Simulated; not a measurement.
Calculated with an electronic-structure code: Yb₂Pb, relaxation

Input:

```yaml
crystal:
  lattice:
    - [-3.606748, 3.606748, 3.034832]
    - [3.606748, -3.606748, 3.034832]
    - [3.606748, 3.606748, -3.034832]
  atoms:
    - { symbol: Yb, position: [0.6661, 0.1661, 0.8322] }
    - { symbol: Yb, position: [0.1661, 0.3339, 0.5] }
    - { symbol: Yb, position: [0.3339, 0.8339, 0.1678] }
    - { symbol: Yb, position: [0.8339, 0.6661, 0.5] }
    - { symbol: Pb, position: [0.25, 0.25, 0.0] }
    - { symbol: Pb, position: [0.75, 0.75, 0.0] }
kpoints:
  mp_grid: { grid: [5, 5, 5], shift: [0, 0, 0] }
magnetization:
  spin_polarized: false
scf:
  occupations: { method: fermi_dirac }
  lower_state_search: "off"
hamiltonian:
  pseudopotentials: { kind: paw }
  xc: r2scan
basis:
  ecutwfc: 500
  fft_grid_basis: typed
relax:
  max_steps: 80
  cell: { p_target: 0.0 }
output:
  forces: true
  stress: true
  eigenvalues: true
  bader: true
  populations: true
  elf: true
  write_potential: true
  volumetric_format: npy
  dos:
    e_range: [-12, 8]
    de: 0.05
    projected: { site_lists: { Pb: [Pb], Yb: [Yb] } }
  write_density: true
checkpoint:
  read: saved_state
```

Launch command:

```bash
dft run input.yaml --threads 2 --pin off --max-ram 2560MiB --backend cpu --events-out ev --progress --plain --runs-dir out
```

Origin of the cell: a known structure type with other elements, at an estimated volume, so it need not be a known compound.

The smearing width isn't typed, so it takes its default of 0.1 eV.

The saved state is a converged single point of the same cell.

Steps («new basis» is an SCF on plane waves selected anew at the same cell):

```csv
step,ΔF (meV/atom),max force component (eV/Å),P (GPa),volume (Å³),SCF iterations,step was
1,0.0,0.113,12.11,157.92,13,accepted
2,-155.9,0.077,4.68,175.51,13,accepted
3,-201.4,0.038,1.10,189.65,12,accepted
4,-205.5,0.011,0.15,194.62,11,accepted
5,-205.6,0.009,0.07,195.18,11,accepted
6,-205.6,0.000,-0.01,195.53,11,accepted
7,-207.1,0.000,0.04,195.53,10,new basis
```

Step 1, with forces in eV/Å:

```xyz
6
Lattice="-3.607 3.607 3.035 3.607 -3.607 3.035 3.607 3.607 -3.035" Properties=species:S:1:pos:R:3:forces:R:3 pbc="T T T" step=1
Yb    1.198    4.805    0.000   -0.113   -0.113    0.000
Yb    2.409    1.198    0.000    0.113   -0.113    0.000
Yb    2.409   -1.198    3.035    0.113    0.113    0.000
Yb    1.198    2.409    3.035   -0.113    0.113    0.000
Pb    0.000    0.000    1.517    0.000    0.000    0.000
Pb    0.000    0.000    4.552    0.000    0.000    0.000
```

Step 2, with forces in eV/Å:

```xyz
6
Lattice="-3.712 3.712 3.184 3.712 -3.712 3.184 3.712 3.712 -3.184" Properties=species:S:1:pos:R:3:forces:R:3 pbc="T T T" step=2
Yb    1.231    4.943    0.000    0.077    0.077    0.000
Yb    2.482    1.231    0.000   -0.077    0.077    0.000
Yb    2.482   -1.231    3.184   -0.077   -0.077    0.000
Yb    1.231    2.482    3.184    0.077   -0.077    0.000
Pb    0.000    0.000    1.592    0.000    0.000    0.000
Pb    0.000    0.000    4.776    0.000    0.000    0.000
```

Step 3, with forces in eV/Å:

```xyz
6
Lattice="-3.791 3.791 3.298 3.791 -3.791 3.298 3.791 3.791 -3.298" Properties=species:S:1:pos:R:3:forces:R:3 pbc="T T T" step=3
Yb    1.290    5.081    0.000    0.038    0.038    0.000
Yb    2.502    1.290    0.000   -0.038    0.038    0.000
Yb    2.502   -1.290    3.298   -0.038   -0.038    0.000
Yb    1.290    2.502    3.298    0.038   -0.038    0.000
Pb    0.000    0.000    1.649    0.000    0.000    0.000
Pb    0.000    0.000    4.948    0.000    0.000    0.000
```

Step 4, with forces in eV/Å:

```xyz
6
Lattice="-3.815 3.815 3.343 3.815 -3.815 3.343 3.815 3.815 -3.343" Properties=species:S:1:pos:R:3:forces:R:3 pbc="T T T" step=4
Yb    1.315    5.130    0.000    0.011    0.011    0.000
Yb    2.500    1.315    0.000   -0.011    0.011    0.000
Yb    2.500   -1.315    3.343   -0.011   -0.011    0.000
Yb    1.315    2.500    3.343    0.011   -0.011    0.000
Pb    0.000    0.000    1.672    0.000    0.000    0.000
Pb    0.000    0.000    5.015    0.000    0.000    0.000
```

Step 7, with forces in eV/Å:

```xyz
6
Lattice="-3.815 3.815 3.358 3.815 -3.815 3.358 3.815 3.815 -3.358" Properties=species:S:1:pos:R:3:forces:R:3 pbc="T T T" step=7
Yb    1.321    5.136    0.000    0.000    0.000    0.000
Yb    2.494    1.321    0.000    0.000    0.000    0.000
Yb    2.494   -1.321    3.358    0.000    0.000    0.000
Yb    1.321    2.494    3.358    0.000    0.000    0.000
Pb    0.000    0.000    1.679    0.000    0.000    0.000
Pb    0.000    0.000    5.037    0.000    0.000    0.000
```

* Free energy lowered by: 207.1 meV/atom
* Volume change: 23.82 %
* Final pressure: 0.04 GPa
* Relaxation steps listed: 7
* Gap on the mesh: none (metal)

Caveats: f shells without a U or exact exchange are poorly placed; no spin polarisation, so a magnetic state may lie lower; no spin-orbit coupling, though heavy elements are present; the relaxation held the start's symmetry, so the end may be a saddle point.

Time: 3.4 min on 2 threads of Arm Neoverse V2, with other jobs on the host, peak memory 1.1 GiB, from a saved density.
